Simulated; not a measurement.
## Calculated with an electronic-structure code: ZnCdC2O6, settings compared

The input file (plane waves):

```yaml
crystal:
  lattice:
    - [2.355284, 4.079469, 0.0]
    - [-2.355284, 4.079469, 0.0]
    - [0.0, -2.719646, 5.141166]
  atoms:
    - { symbol: Cd, position: [0.0, 0.0, 0.0] }
    - { symbol: Zn, position: [0.5, 0.5, 0.5] }
    - { symbol: C, position: [0.2435, 0.2435, 0.7305] }
    - { symbol: C, position: [0.7565, 0.7565, 0.2695] }
    - { symbol: O, position: [0.7618, 0.7662, 0.8367] }
    - { symbol: O, position: [0.3087, 0.7618, 0.8367] }
    - { symbol: O, position: [0.7662, 0.3087, 0.8367] }
    - { symbol: O, position: [0.2382, 0.2338, 0.1633] }
    - { symbol: O, position: [0.6913, 0.2382, 0.1633] }
    - { symbol: O, position: [0.2338, 0.6913, 0.1633] }
  symmetry: { tolerance: 0.0003 }
kpoints:
  mp_grid: { grid: [5, 5, 5], shift: [0, 0, 0] }
magnetization:
  spin_polarized: false
scf:
  occupations: { method: fermi_dirac, width: 0.0977 }
hamiltonian:
  pseudopotentials: { kind: paw }
  xc: pbesol
basis:
  ecutwfc: 420
output:
  forces: true
  stress: true
  eigenvalues: true
```

The command:

```bash
dft run input.yaml --threads 1 --pin off --max-ram 2560MiB --backend cpu --events-out ev --progress --plain --runs-dir out
```

Origin of the cell: a known structure type with other elements, at an estimated volume, so it need not be a known compound.

Output of this run (shortened):

```
Warning: crystal.lattice misses the space group found at crystal.symmetry.tolerance 3.0e-4 in a digit that the deck types, which is why this is a warning: making the lattice exact moves one o […]
Pseudopotentials: kind: paw
Pseudopotential: Cd, paw, valence charge 20, recommended cutoff 420 eV (normal), Cd.paw
Pseudopotential: Zn, paw, valence charge 12, recommended cutoff 420 eV (normal), Zn.paw
Pseudopotential: C, paw, valence charge 4, recommended cutoff 420 eV (normal), C.paw
Pseudopotential: O, paw, valence charge 6, recommended cutoff 420 eV (normal), O.paw
Functional definition: PBEsol
  exchange = pbesol_x
  correlation = pbesol_c
Crystal: 10 atoms, lattice volume = 98.796 Å³
Basis set: ecut = 420 eV, 1937 PW (Γ), exchange–correlation on 64×64×80 points (8 copies of the dense FFT grid, shifted against one another)
Bands: 48, of which v1, the nominal top of the filled ones, is band 38 counted from 1 (37 counted from 0)
Symmetry: 6 space group operations
Space group: R-3 (ITA 148), of the structure as read, at distance tolerance 1.4e-3 Å
[… 13 lines left out …]
Initial density: superposition of atomic densities (neutral atoms: chi_scale 0, normalization atom), corrected by the library's trained network
Functional: x = pbesol(κ = 0.804, μ = 0.123457), c = pbesol(β = 0.046)
SCF iter   1: F=—  HF=-15282.837239 eV  Δρ=1.27e-2  dr2=1.21e-1
SCF iter   2: F=—  HF=-15282.814582 eV  Δρ=7.82e-3  dr2=4.13e-2
SCF iter   3: F=—  HF=-15282.807707 eV  Δρ=4.44e-3  dr2=1.62e-2
SCF iter   4: F=—  HF=-15282.804678 eV  Δρ=1.52e-3  dr2=2.32e-3
SCF iter   5: F=—  HF=-15282.804295 eV  Δρ=4.31e-4  dr2=1.38e-4
SCF iter   6: F=—  HF=-15282.804269 eV  Δρ=9.26e-5  dr2=8.13e-6
SCF iter   7: F=—  HF=-15282.804229 eV  Δρ=1.88e-5  dr2=2.54e-7
SCF iter   8: F=-15282.804229 eV  HF=-15282.804229 eV  Δρ=5.09e-6  dr2=1.49e-8
SCF 1 converged in 8 iterations: F = -15282.804229 eV  dr2 = 1.49e-8
SCF converged after 8 iterations
Free energy (F): -15282.804229 eV
Harris-Foulkes:  -15282.804229 eV  (|F-HF|=1.21e-8)
Internal energy: -15282.654948 eV  (E = F + TS)
E sigma→0 (E₀):  -15282.729589 eV
Entropy (-TS):   -0.149282 eV (-14.928 meV/atom)
Fermi energy:    8.319065 eV
--- Per-component energies (eV) ---
  E_band       = -497.390290
  E_kinetic    = 1835.784338
  E_local      = -8652.229362  (includes V_loc(G=0)·N_el)
  E_nonlocal   = 1011.213256
  E_hartree    = 3699.391439
  E_xc         = -836.157958
  E_vxc        = -943.552133  (∫ρ·V_xc dr)
  E_paw        = -6898.505096  (= ΣΔE_a)
  E_vpaw       = -1147.399109  (= ΣTr[D̂ρ^β])
  E_aug_tail   = 0.013652  (compensation charges beyond the density's cutoff)
  E_ewald      = -5443.558460
  E_core_change = 1.393243  (= ΣΔE_core)
  E_smearing   = -0.149282  (= −TS)
  Σ components = -15282.804229   (vs F -15282.804229, Δ=0.00e0)
--- Forces (eV/Å), atoms counted from 1 ---
  atom   1  Cd     0.000000     0.000000     0.000000
  atom   2  Zn    -0.000000     0.000000     0.000000
[… 3 lines left out …]
  atom   6  O      5.646639     3.024711    -6.326158
  atom   7  O     -5.442796     3.377778    -6.326158
  atom   8  O      0.203843     6.402488     6.326158
  atom   9  O     -5.646639    -3.024711     6.326158
  atom  10  O      5.442796    -3.377778     6.326158
  max |Σ_I F_I| component: 8.88e-16 eV/Å
--- Stress (GPa, compression-positive) ---
       64.286650       0.000000       0.000000
       -0.000000      64.286650       0.000000
        0.000000       0.000000      28.874776
  P = ⅓ Tr σ = 52.4827 GPa (524.827 kbar)
```

The same input was run again with these changes:

1. `scf.occupations.method` fermi_dirac → gaussian; `scf.occupations.width` 0.0977 → 0.005
2. `scf.occupations.method` fermi_dirac → gaussian; `scf.occupations.width` 0.0977 → 0.005; `hamiltonian.pseudopotentials` { kind: paw } → { kind: paw, source: jth }
3. `total_charge` default → -1
4. `crystal.lattice` scaled; `scf.max_iter` default → 60

```tsv
run	end	SCF iterations	P (GPa)	max force component (eV/Å)	moment (μB)	ΔE(σ→0) (meV/atom)
base	converged	8	52.48	6.402	–	0
1	converged	11	52.41	6.423	–	1.13
2	input refused	0	–	–	–	–
3	converged	11	–	6.614	–	–
4	converged	9	762.66	34.420	–	–
```

Energies are compared only where functional, datasets, charge and starting cell are the same.

Not properties of the system: run 4 (a lattice far too small).

Caveats of the base run: no spin, though holes on the anions or broken bonds may carry moments; the given cell is far from equilibrium, with atoms too close or a volume far off; the k mesh is coarse if the cell is a metal.

Run 3: charged cell with a uniform background, whose pressure depends on convention; no moments, though an odd count or open d shells may carry them.

The base run ran for 7.4 s of wall time on 1 CPU thread(s) of a shared host, from the program's own first density.
